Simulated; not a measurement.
Data:

ZrPbO₃:
```cif
data_O3PbZr
_chemical_formula_sum 'Zr1 Pb1 O3'
_space_group_name_H-M_alt 'Pm-3m'
_space_group_IT_number 221
_space_group_name_Hall '-P 4 2 3'
_cell_length_a 4.14129
_cell_length_b 4.14129
_cell_length_c 4.14129
_cell_angle_alpha 90.000
_cell_angle_beta 90.000
_cell_angle_gamma 90.000
loop_
_atom_site_label
_atom_site_type_symbol
_atom_site_symmetry_multiplicity
_atom_site_Wyckoff_symbol
_atom_site_fract_x
_atom_site_fract_y
_atom_site_fract_z
_atom_site_occupancy
Zr1 Zr 1 a 0.00000 0.00000 0.00000 1
Pb1 Pb 1 b 0.50000 0.50000 0.50000 1
O1 O 3 d 0.00000 0.00000 0.50000 1
```

This is the PBEsol-relaxed structure.

Question: All from the unnamed program at the PBEsol level (PAW), unless another level is named. Predict the Born charges (a third of the trace).

Answer: Zr +5.92, Pb +3.92, O -3.28 e.

Question: What about the electronic dielectric constant ε∞ (DFPT)?

Answer: 6.96.

The first step of the workflow began from a Materials Project structure, measured or hypothetical; the Crystallography Open Database copy checked does not list it. COD files the formula under space group No. 38, 55, so this cell is another polymorph or a model. Its standing as an ambient phase is unchecked. The cell was relaxed with PBEsol under the symmetry of its start. At this level the phase is dynamically unstable (imaginary phonons). The run is not spin-polarised. Scalar-relativistic: spin–orbit coupling is off unless named, which matters more the heavier the elements.

Potentials: the later of the program's two PAW sets.
